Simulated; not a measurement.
In r²SCAN+D4 in a plane-wave PAW code, WS2 in the trigonal phase (R3m; W on 3a, S on 3a, S on 3a) relaxes to a = 3.173 Å, c = 18.815 Å. W has 6 nearest neighbours from 2.41 Å (trigonal prismatic); S on 3a has 3 nearest neighbours from 2.41 Å (trigonal pyramidal); S on 3a has 3 nearest neighbours from 2.41 Å (trigonal pyramidal). Its formation energy from the elements is -0.92 eV/atom, with no fitted shifts.

It is gapped at this level: 1.21 eV (indirect). Gap from r²SCAN+D4 with spin–orbit coupling: 1.07 eV. The electron mass is 0.50, 0.62, 0.62 mₑ (principal values). The hole mass is 0.65, 0.65, 0.71 mₑ (principal values).

An equation-of-state fit gives a bulk modulus of 35.1 GPa. Bader charges are W +1.46, S -0.73 e.

The first step of the workflow began from a Materials Project structure, measured or hypothetical; the Crystallography Open Database files this formula in space group No. 160, but the cells were not matched. It is not the phase usual at ambient conditions (space group No. 194). The r²SCAN+D4 relaxation kept the symmetry of its start; its stability against distortions is not shown here. No spin polarisation was allowed. The references are the lowest solids computed at this level, not always the standard phases. Scalar-relativistic: spin–orbit coupling is off unless named, which matters more the heavier the elements.

Potentials: the later of the program's two PAW sets.
